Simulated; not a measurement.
Input file for the program:

Input:
```yaml
crystal:
  lattice:
    - [4.3823408396, 0.0, 0.0]
    - [0.0, 4.3823408396, 0.0]
    - [0.0, 0.0, 4.3823408396]
  atoms:
    - { symbol: Hf, position: [0.0, 0.5, 0.5] }
    - { symbol: Hf, position: [0.5, 0.0, 0.5] }
    - { symbol: Hf, position: [0.5, 0.5, 0.0] }
    - { symbol: N, position: [0.5, 0.0, 0.0] }
    - { symbol: N, position: [0.0, 0.5, 0.0] }
    - { symbol: N, position: [0.0, 0.0, 0.5] }
kpoints:
  mp_grid: { grid: [9, 9, 9] }
hamiltonian:
  xc: pbesol
  pseudopotentials: { paw: { folder: ./paw }, kind: paw }
scf:
  occupations: { method: fermi_dirac, width: 0.1 }
phonons:
  method: dfpt
  response_accuracy: low
  eigenvectors: true
  rigid_motions: translations
```

Output (shortened):

```
zone centre: on kpoints.mp_grid the ground state, and the responses unless they are solved on pairs of k-points, stand on 125 of the mesh's 729 k-points, …
Pseudopotentials: kind: paw
Pseudopotential: Hf, paw, valence charge 26
Pseudopotential: N, paw, valence charge 5
Functional definition: PBEsol
Crystal: 6 atoms, lattice volume = 84.162 Å³
Basis set: ecut = 420 eV, 1647 PW (Γ), exchange–correlation on 60×60×60 points (8 copies of the dense FFT grid, shifted against one another)
Bands: 56, of which v1, the nominal top of the filled ones, is band 47 counted from 1 (46 counted from 0)
Symmetry: 48 space group operations
k-points: 125 of 729 (irreducible under 8 space group operations)
PAW frozen core: Hf, regenerated for the run's functional, and the local potential with it
PAW frozen core: N, regenerated for the run's functional, and the local potential with it
Initial density: superposition of atomic densities (chi_scale 0.1, normalization cell, long waves kept (reshape's long-wave potential 0.02 eV rms))
Initial wavefunctions: pseudopotential atomic-orbital guess
Eigensolver: davidson
Functional: x = pbesol(κ = 0.804, μ = 0.12345679012345678), c = pbesol(β = 0.046)
SCF iter   1: F=—  HF=-47937.246872 eV  |F-HF|=—  |Δ(HF+E_count)|=         —  Δρ=6.06e-2  dr2=2.69e0  ethr=3.10e-3  ⟨swp⟩=5.1  Hψ=21372  notcnv=0  defer=69
all-band conjugate gradients solve this SCF's bands
preconditioner: auto → LDOS
SCF iter   2: F=—  HF=-47936.807294 eV  |F-HF|=—  |Δ(HF+E_count)|=   4.40e-1  Δρ=1.35e-2  dr2=1.03e-1  ethr=2.90e-3  ⟨swp⟩=2.0  Hψ=9572  notcnv=0  defer=175
SCF iter   3: F=—  HF=-47936.813388 eV  |F-HF|=—  |Δ(HF+E_count)|=   6.09e-3  Δρ=6.10e-3  dr2=2.35e-2  ethr=1.11e-4  ⟨swp⟩=2.0  Hψ=13650  notcnv=0  defer=175
SCF iter   4: F=—  HF=-47936.796749 eV  |F-HF|=—  |Δ(HF+E_count)|=   1.66e-2  Δρ=3.34e-3  dr2=7.78e-3  ethr=2.53e-5  ⟨swp⟩=2.2  Hψ=13483  notcnv=0  defer=175
SCF iter   5: F=—  HF=-47936.791917 eV  |F-HF|=—  |Δ(HF+E_count)|=   4.83e-3  Δρ=1.01e-3  dr2=5.54e-4  ethr=8.37e-6  ⟨swp⟩=2.0  Hψ=12633  notcnv=0  defer=175
SCF iter   6: F=—  HF=-47936.791966 eV  |F-HF|=—  |Δ(HF+E_count)|=   4.86e-5  Δρ=2.96e-4  dr2=6.79e-5  ethr=5.95e-7  ⟨swp⟩=2.9  Hψ=11756  notcnv=0  defer=175
SCF iter   7: F=—  HF=-47936.791965 eV  |F-HF|=—  |Δ(HF+E_count)|=   5.16e-7  Δρ=4.25e-5  dr2=1.15e-6  ethr=7.30e-8  ⟨swp⟩=2.0  Hψ=11150  notcnv=0  defer=175
SCF iter   8: F=—  HF=-47936.791965 eV  |F-HF|=—  |Δ(HF+E_count)|=   5.11e-7  Δρ=5.11e-6  dr2=1.71e-8  ethr=1.24e-9  ⟨swp⟩=2.1  Hψ=12137  notcnv=0  defer=175
SCF iter  11: F=-47936.791965 eV  HF=-47936.791965 eV  |F-HF|=2.18e-11  |Δ(HF+E_count)|=  1.46e-11  Δρ=1.67e-8  dr2=1.18e-13  ethr=1.00e-12  ⟨swp⟩=12.4  Hψ=39395  notcnv=0
SCF 1 converged in 11 iterations: F = -47936.791965 eV  dr2 = 1.18e-13
DFPT response loops at Γ: preconditioner auto → Kerker (q_TF=auto, 2.774 Å⁻¹) (partly filled bands, converged f_vac=0.038) …
SCF converged after 11 iterations
Free energy (F): -47936.791965 eV
Harris-Foulkes:  -47936.791965 eV  (|F-HF|=2.18e-11)
Internal energy: -47936.649981 eV  (E = F + TS)
E sigma→0 (E₀):  -47936.720973 eV
Entropy (-TS):   -0.141984 eV (-23.664 meV/atom)
Fermi energy:    15.634246 eV
--- Per-component energies (eV) ---
  E_band       = -50.878778
  E_kinetic    = 1605.994449
  E_local      = -20641.484040  (includes V_loc(G=0)·N_el)
  E_nonlocal   = 309.336591
  E_hartree    = 9958.411765
  E_xc         = -969.218590
  E_vxc        = -987.187181  (∫ρ·V_xc dr)
  E_paw        = -23101.694006  (= ΣΔE_a)
  E_vpaw       = -254.364857  (= ΣTr[D̂ρ^β])
  E_aug_tail   = 0.002742  (compensation charges beyond the density's cutoff)
  E_ewald      = -15101.836357
  E_core_change = 3.837465  (= ΣΔE_core)
  E_smearing   = -0.141984  (= −TS)
  E_closure    =  0.000000  (closes the sum)
  Σ components = -47936.791965   (vs F -47936.791965, Δ=0.00e0)
  [band-id]    e_kinetic+e_local+e_nonlocal+2·e_hartree+e_vxc+e_vpaw+e_augmentation_tail = -50.878766   (vs E_band -50.878778, Δ=1.18e-5)
--- Band table (eV; the first three rows and the last of 125) ---
  k-point 0: bands = ["-45.6065", "-45.5196", "-45.5196", "-14.7240", "-14.7240", "-14.7240", "-14.1655", "-14.1655", "-14.1655", "-14.0036", "-14.0036", "-14.0036", "1.1883", "2.2533", "2.2533", "4.4609", "4.4609", "4.4609", "4.4973", "4.4973", "4.4973", "4.4973", "4.4974", "4.4974", "4.4974", "4.5310", "4.5310", "4.5310", "4.5679", "4.5679", "4.5906", "4.5906", "4.5906", "4.6360", "4.6360", "4.6360", "10.8008", "13.2234", "13.2234", "13.2234", "14.4795", "14.4795", "14.4795", "14.7987", "14.7987", "14.7987", "15.6504", "15.6504", "15.6504", "19.2044", "19.2044", "19.2044", "20.5401", "20.5401", "21.9186", "22.4690"]
  k-point 1: bands = ["-45.6042", "-45.5219", "-45.5196", "-14.7129", "-14.7129", "-14.7074", "-14.1705", "-14.1694", "-14.1694", "-14.0295", "-14.0116", "-14.0116", "1.2669", "2.2582", "2.3302", "4.4621", "4.4621", "4.4631", "4.4968", "4.4968", "4.4969", "4.4974", "4.4974", "4.4990", "4.5022", "4.5314", "4.5314", "4.5317", "4.5658", "4.5679", "4.5917", "4.5917", "4.5944", "4.6347", "4.6347", "4.6420", "10.8958", "13.0259", "13.1313", "13.1313", "14.2980", "14.2980", "14.3628", "14.5230", "15.1529", "15.1529", "15.4097", "15.5447", "15.5447", "19.0784", "19.4365", "19.4365", "20.2592", "20.5842", "22.1201", "22.3450"]
  k-point 2: bands = ["-45.5976", "-45.5285", "-45.5195", "-14.6829", "-14.6829", "-14.6586", "-14.1830", "-14.1822", "-14.1822", "-14.1019", "-14.0310", "-14.0310", "1.4716", "2.2735", "2.5316", "4.4654", "4.4654", "4.4686", "4.4950", "4.4950", "4.4963", "4.4977", "4.4977", "4.5038", "4.5134", "4.5325", "4.5325", "4.5338", "4.5600", "4.5679", "4.5949", "4.5949", "4.6071", "4.6310", "4.6310", "4.6646", "11.0907", "12.5671", "12.9257", "12.9257", "13.4023", "14.1842", "14.1842", "14.6412", "14.9818", "15.1741", "15.1741", "15.8644", "15.8644", "18.7634", "19.3084", "19.9297", "19.9297", "20.6895", "21.4387", "21.4387"]
  k-point 124: bands = ["-45.5499", "-45.5473", "-45.5473", "-15.0272", "-14.6257", "-14.6231", "-14.6231", "-14.1693", "-14.1693", "-13.8862", "-13.8862", "-13.8836", "3.2408", "3.2718", "3.2718", "4.4396", "4.4919", "4.4919", "4.5101", "4.5114", "4.5114", "4.5343", "4.5343", "4.5351", "4.5366", "4.5366", "4.5401", "4.5422", "4.5422", "4.6047", "4.6383", "4.6383", "4.6390", "4.8991", "4.9152", "4.9152", "10.1298", "10.1428", "10.1428", "10.4108", "11.4500", "11.4500", "11.4648", "15.3203", "15.3958", "15.3958", "15.6231", "15.6231", "16.3377", "21.0379", "21.0379", "21.3906", "21.7022", "22.0671", "22.0671", "23.2045"]
  band table: 56 of 56 bands, residual norms ≤ 1.0e-3 eV
--- Phonons (Γ-DFPT): 4 representative perturbations + reference, on 125 of 729 k-points (Σ response iterations 12) ---
  k mesh reduced under 8 symmetry operations, with k and −k counted as one. Each operation leaves every solved displacement unchanged or reverses it
  ASR residual: 3.636e-4 → 0.000e0 eV/Å²; symmetrization residual: 3.430e-5 eV/Å²
  ASR residual per site (eV/Å²): 3.64e-4 3.64e-4 3.64e-4 1.45e-4 1.45e-4 1.45e-4
  Γ frequencies (cm⁻¹): 0.00 0.00 0.00 103.36 103.36 103.36 179.10 179.10 179.10 266.83 266.83 266.83 395.52 395.52 395.52 484.80 484.80 484.80
  non-analytic LO–TO correction: not included (Born effective charges unavailable; polar crystals: no LO–TO splitting at Γ)
```

Cost: about 4 core-minutes (a rough figure) on shared cores.

Space group Pm-3m. The start of the workflow was typed in or built on a structure type; neither database checked (COD, Materials Project) lists it. It is not the phase usual at ambient conditions (space group No. 225). The PBEsol relaxation kept the symmetry of its start; whether a distortion lowers the energy is not shown. The run is not spin-polarised. With an odd number of electrons in the cell and no spin polarisation, the count alone makes it a metal. As this level gives no gap, phonon frequencies hold no LO–TO term and depend on the k-mesh and smearing (Fermi–Dirac, 0.1 eV here). Spin–orbit coupling is left out wherever it is not named.

Potentials: the earlier of the program's two PAW sets. The files were generated under PBE; for other functionals the program regenerates the frozen cores, and for LDA and PBEsol the local potential too.

The program is a plane-wave DFT code.
